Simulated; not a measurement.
## Single run: CsBi

The command:

```bash
dft run input.yaml --threads 1 --pin off --max-ram 2560MiB --backend cpu --events-out ev --progress --plain --runs-dir out
```

Input:

```yaml
crystal:
  lattice:
    - [0.0, 3.2981, 3.2981]
    - [3.2981, 0.0, 3.2981]
    - [3.2981, 3.2981, 0.0]
  atoms:
    - { symbol: Cs, position: [0.0, 0.0, 0.0] }
    - { symbol: Bi, position: [0.5, 0.5, 0.5] }
  symmetry: { tolerance: 0.0003 }
kpoints:
  mp_grid: { grid: [5, 5, 5], shift: [0, 0, 0] }
magnetization:
  spin_polarized: false
scf:
  occupations: { method: fermi_dirac }
  n_extra_bands: 4
  lower_state_search: light
hamiltonian:
  pseudopotentials: { kind: paw }
  xc: pbesol
basis:
  ecutwfc: 500
output:
  forces: true
  stress: true
  eigenvalues: true
```

Origin of the cell: a known structure type with other elements, at an estimated volume, so it need not be a known compound.

The smearing width isn't typed, so it takes its default of 0.1 eV.

Output (shortened):

```
scf.n_extra_bands = 4 over 12 filled bands (N_el = 24.0): the run solves 16 bands
Pseudopotentials: kind: paw
Pseudopotential: Cs, paw, valence charge 9, recommended cutoff 420 eV (normal), Cs.paw
Pseudopotential: Bi, paw, valence charge 15, recommended cutoff 420 eV (normal), Bi.paw
Functional definition: PBEsol
  exchange = pbesol_x
  correlation = pbesol_c
Crystal: 2 atoms, lattice volume = 71.750 Å³
Basis set: ecut = 500 eV, 1837 PW (Γ), exchange–correlation on 72×72×72 points (8 copies of the dense FFT grid, shifted against one another)
Bands: 16, of which v1, the nominal top of the filled ones, is band 12 counted from 1 (11 counted from 0)
Symmetry: 48 space group operations
Space group: Fm-3m (ITA 225), of the structure as read, at distance tolerance 1.2e-3 Å
k-points: 10 of 125
[… 5 lines left out …]
Initial density: superposition of atomic densities (neutral atoms: chi_scale 0, normalization atom), corrected by the library's trained network
Functional: x = pbesol(κ = 0.804, μ = 0.123457), c = pbesol(β = 0.046)
SCF iter   1: F=—  HF=-17826.111138 eV  Δρ=1.74e-3  dr2=4.04e-3
SCF iter   2: F=—  HF=-17826.110060 eV  Δρ=1.09e-3  dr2=1.39e-3
SCF iter   3: F=—  HF=-17826.110250 eV  Δρ=3.78e-4  dr2=1.95e-4
SCF iter   4: F=—  HF=-17826.110192 eV  Δρ=2.04e-4  dr2=4.44e-5
SCF iter   5: F=—  HF=-17826.110183 eV  Δρ=4.34e-5  dr2=1.74e-6
SCF iter   6: F=—  HF=-17826.110182 eV  Δρ=1.05e-5  dr2=1.29e-7
SCF iter   7: F=-17826.110182 eV  HF=-17826.110182 eV  Δρ=2.53e-6  dr2=8.28e-9
SCF 1 converged in 7 iterations: F = -17826.110182 eV  dr2 = 8.28e-9
SCF converged after 7 iterations
Free energy (F): -17826.110182 eV
Harris-Foulkes:  -17826.110182 eV  (|F-HF|=4.45e-9)
Internal energy: -17825.986827 eV  (E = F + TS)
E sigma→0 (E₀):  -17826.048505 eV
Entropy (-TS):   -0.123355 eV (-61.677 meV/atom)
Fermi energy:    8.936359 eV
--- Per-component energies (eV) ---
  E_band       = -124.830861
  E_kinetic    = 453.151772
  E_local      = -1813.131137  (includes V_loc(G=0)·N_el)
  E_nonlocal   = 592.064315
  E_hartree    = 612.732605
  E_xc         = -325.546629
  E_vxc        = -273.924689  (∫ρ·V_xc dr)
  E_paw        = -15492.984155  (= ΣΔE_a)
  E_vpaw       = -308.457827  (= ΣTr[D̂ρ^β])
  E_aug_tail   = -0.000309  (compensation charges beyond the density's cutoff)
  E_ewald      = -1852.507202
  E_core_change = 0.233912  (= ΣΔE_core)
  E_smearing   = -0.123355  (= −TS)
  Σ components = -17826.110182   (vs F -17826.110182, Δ=0.00e0)
--- Forces (eV/Å), atoms counted from 1 ---
  atom   1  Cs    -0.000000     0.000000     0.000000
  atom   2  Bi     0.000000     0.000000    -0.000000
  max |Σ_I F_I| component: 0.0 eV/Å
--- Stress (GPa, compression-positive) ---
       10.807210       0.000000      -0.000000
        0.000000      10.807210      -0.000000
        0.000000       0.000000      10.807210
  P = ⅓ Tr σ = 10.8072 GPa (108.072 kbar)
```

Caveats: no spin-orbit coupling, though heavy elements are present; the k mesh is coarse if the cell is a metal.

It ran for 2.6 s on 1 thread of AMD EPYC 7R43 64-Core Processor (Zen 3) (shared host), peak memory 0.39 GiB, from the program's own first density.
